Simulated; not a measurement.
Consider the following.

Ru₂C:
Space group P4/nmm, origin choice 1 (No. 129); a = 3.762 Å, b = 3.762 Å, c = 4.798 Å, α = 90.00°, β = 90.00°, γ = 90.00°

```
atom  site  symmetry       x       y       z
----  ----  --------  ------  ------  ------
Ru      2a      -4m2  0.0000  0.0000  0.0000
Ru      2c       4mm  0.5000  0.0000  0.4158
C       2c       4mm  0.0000  0.5000  0.1828
```

This is the PBEsol-relaxed structure.

**Question.** All from PBEsol in a plane-wave PAW code, unless another level is named. Predict the electronic character.

**Answer.** metallic (no gap).

**Question.** Predict the density of states at the Fermi level.

**Answer.** 0.87 states/eV per atom (mean over ±0.08 eV).

**Question.** Predict the formation energy from the elements (no fitted shifts).

**Answer.** 0.49 eV/atom.

A made-up cell: these elements were put on the sites of a structure type; neither database checked (COD, Materials Project) lists it. Whether it is the stable phase at ambient conditions was not checked. Symmetry was held in the PBEsol relaxation; its stability against distortions is not shown here. No spin polarisation was allowed. The references are the lowest solids computed at this level, not always the standard phases. Scalar-relativistic: spin–orbit coupling is off unless named, which matters more the heavier the elements.

Potentials: the earlier of the program's two PAW sets. The files were generated under PBE; for other functionals the program regenerates the frozen cores, and for LDA and PBEsol the local potential too.
